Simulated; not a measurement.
The relaxed structure here is a generated cell of Zr: the first start was made by placing the elements on the sites of a structure type, and the end was not matched to a known phase here, so it may be hypothetical. Known forms of Zr include space group No. 194.

A relaxed structure of Zr. Space group P6/mmm (No. 191), AFLOW prototype A_hP1_191_a (A_f, as in Sn). The numbers are results of PBE (plane waves to 420 eV, PAW, scalar-relativistic), not measurements.

```cif
data_Zr
_chemical_formula_sum 'Zr1'
_space_group_name_H-M_alt 'P6/mmm'
_space_group_IT_number 191
_space_group_name_Hall '-P 6 2'
_cell_length_a 3.01654
_cell_length_b 3.01654
_cell_length_c 3.02845
_cell_angle_alpha 90.000
_cell_angle_beta 90.000
_cell_angle_gamma 120.000
loop_
_atom_site_label
_atom_site_type_symbol
_atom_site_symmetry_multiplicity
_atom_site_Wyckoff_symbol
_atom_site_fract_x
_atom_site_fract_y
_atom_site_fract_z
_atom_site_occupancy
Zr1 Zr 1 a 0.00000 0.00000 0.00000 1
```

* **Volume per atom**: 23.87 Å³
* **Band gap**: no gap (metallic)
* **Density of states at the Fermi level**: about 0.72 states/eV/atom (0.05 eV Fermi–Dirac broadening, 18×18×15 k-mesh)
* **Shortest distances**: Zr–Zr 3.02 Å
* **k-mesh**: 18×18×15

Band energies at high-symmetry points (eV from the Fermi level; labels of this space group; no spin-orbit coupling), from −5 eV up to 3.1 eV:

```
point                     energies
-----  ---------------------------
Γ                  -1.61 1.32 1.32
M            -2.69 -0.51 1.52 2.08
K      -0.32 -0.23 -0.23 3.03 3.03
A             -2.49 0.05 1.85 1.85
L                 -2.66 -1.55 2.17
H            -1.25 -1.25 1.37 1.37
```

No spin polarisation in the result.

The run could not lose the symmetry of its start, so the end can be a saddle point.

It was reached from a disturbed copy of a I4₁/amd (No. 141) cell (AFLOW prototype A_tI4_141_a (A5, as in Sn)), against which it lies -0.12 eV/atom.
